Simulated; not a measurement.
## Ta₂AlN₃ and its competing phases

All numbers below come from DFT PBE, scalar-relativistic, plane waves, PAW. All cells share a 420 eV cutoff and Γ-centred k meshes spaced at most about 0.3 Å⁻¹ (about 0.25 or finer for metals, 2π included). No spin polarisation.

Energies over the elements count from the elements' standard structures at the same level (N₂ as a molecule), with no fitted energy shifts.

These are static total energies at zero pressure. Spin–orbit coupling, which can matter for Ta, is left out.

The competitors are the elements and 10 reference phases of this chemical system (from databases or known types, among them AlN, Ta2Al, Ta2N, Ta3N, Ta3N5, Ta4N3, Ta4N5, Ta5N6), relaxed at the same level; other known phases may be missing.

The candidate was reached from: Ta and Al ordered on tungsten carbide sites.

```cif
data_structure
_symmetry_space_group_name_H-M 'P-62m'
_symmetry_Int_Tables_number 189
_cell_length_a 5.0654
_cell_length_b 5.0654
_cell_length_c 2.8398
_cell_angle_alpha 90.000
_cell_angle_beta 90.000
_cell_angle_gamma 120.000
_cell_volume 63.10
loop_
_atom_site_label
_atom_site_type_symbol
_atom_site_symmetry_multiplicity
_atom_site_Wyckoff_symbol
_atom_site_fract_x
_atom_site_fract_y
_atom_site_fract_z
_atom_site_occupancy
Ta1 Ta 2 d 0.66667 0.33333 0.50000 1
Al1 Al 1 b 0.00000 0.00000 0.50000 1
N1 N 3 f 0.33708 0.33708 0.00000 1
```

Q: Where does it stand against these competitors?

A: Not stable. Its formation energy is -0.765 eV/atom. The lowest competing mixture at this composition is this:

| phase | space group | source | share of atoms | ΔE_f (eV/atom) |
| --- | --- | --- | --- | --- |
| AlN | P6_3mc (No. 186) | COD | 0.3333 | -1.368 |
| TaN | P-62m (No. 189) | Materials Project | 0.6667 | -1.164 |

The mixture lies at -1.232 eV/atom, and the candidate lies 0.47 eV/atom above it. The candidate matches no cell in the subsets of the Crystallography Open Database and the Materials Project at hand. The margin is far too high for a likely synthesis.
